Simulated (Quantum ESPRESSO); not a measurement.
```yaml
crystal:
  lattice:
    - [4.13233, 0.00000, 0.00000]
    - [0.00000, 4.13233, 0.00000]
    - [0.00000, 0.00000, 6.01892]
  atoms:
    - { symbol: Sr, position: [0.00000, 0.00000, 0.00000] }
    - { symbol: Ca, position: [0.50000, 0.50000, 0.50000] }
    - { symbol: S, position: [0.00000, 0.00000, 0.50000] }
    - { symbol: S, position: [0.50000, 0.50000, 0.00000] }
```
The cell was made here from a computed Materials Project entry: strained by +2 % along the unique axis and by -1 % across it, atoms relaxed (PBE without dispersion, pw.x of a modified build of Quantum ESPRESSO, symmetry kept). The parent is SrCaS2 in P4/mmm; whether this form has been observed was not checked. Stability against distortions was not tested.

A lattice sum over point charges, one formal value an element (Sr +2, Ca +2, S -2), with no Sternheimer factor, costs far less than a self-consistent run. Taken along the main axis of each site's self-consistent tensor, it gives:

```csv
site,"V along that axis, point charges (a.u.)"
Sr (atom 1),0.004
Ca (atom 2),0.004
S1 (atom 3),-0.004
S2 (atom 4),-0.004
```

Q: How do the values of a PBE PAW density (pw.x of Quantum ESPRESSO, JTH datasets) with the all-electron reconstruction of Petrilli and co-workers compare?

A: 
```json
[
 {"site": "Sr", "Vzz, PAW (a.u.)": "0.256", "PAW over point charges": "65"},
 {"site": "Ca", "Vzz, PAW (a.u.)": "0.089", "PAW over point charges": "22"},
 {"site": "S1", "Vzz, PAW (a.u.)": "-0.169", "PAW over point charges": "43"},
 {"site": "S2", "Vzz, PAW (a.u.)": "0.342", "PAW over point charges": "-87"}
]
```
Along that axis the sign differs on S2.  Cores are frozen. Against all-electron runs on small test molecules, this scheme's |Vzz| missed by −3 % on S. Sr, Ca had no test against all-electron runs.
